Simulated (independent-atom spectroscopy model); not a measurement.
## X-ray reflectivity of IrO₂ / SrTiO₃ / GaP / MoSe₂ / Si

Calculated: specular X-ray reflectivity by Parratt recursion with Névot-Croce roughness and Henke factors; no beam divergence or background; θ is the grazing angle of incidence, not 2θ. Photon energy 8047.8 eV; layers from the top.

```
 layer  density (g/cm³)  thickness (nm)  roughness of its top (nm)
  IrO₂            10.01            7.16                       0.36
SrTiO₃             4.78            2.63                       0.88
   GaP             3.65            2.06                       0.46
 MoSe₂             6.33            16.1                       0.54
    Si             2.33       substrate                       0.79
```

```tsv
θ (°)	log₁₀ R
0.09	-0.02
0.13	-0.02
0.17	-0.03
0.21	-0.04
0.25	-0.06
0.29	-0.08
0.33	-0.16
0.37	-0.52
0.41	-0.38
0.45	-0.64
0.49	-0.74
0.53	-0.84
0.57	-1.27
0.61	-1.86
0.65	-1.96
0.69	-2.48
0.73	-2.62
0.77	-2.10
0.81	-2.14
0.85	-2.46
0.89	-2.50
0.93	-2.46
0.97	-2.74
1.01	-3.08
1.05	-2.79
1.09	-2.70
1.13	-2.87
1.17	-3.01
1.21	-2.98
1.25	-3.10
1.29	-3.54
1.33	-3.96
1.37	-3.73
1.41	-3.70
1.45	-3.71
1.49	-3.53
1.53	-3.43
1.57	-3.52
1.61	-3.72
1.65	-3.83
1.69	-3.91
1.73	-4.11
1.77	-4.30
1.81	-4.23
1.85	-4.16
1.89	-4.23
1.93	-4.30
1.97	-4.31
2.01	-4.36
2.05	-4.48
```

The reflectivity stays below one half from 0.37° on. Away from its ends the grid shows 7 minima deeper than 0.02 in log₁₀ R, and log₁₀ R is -4.5 at 2.05°. Above the critical angle this step would barely resolve the fastest fringes.
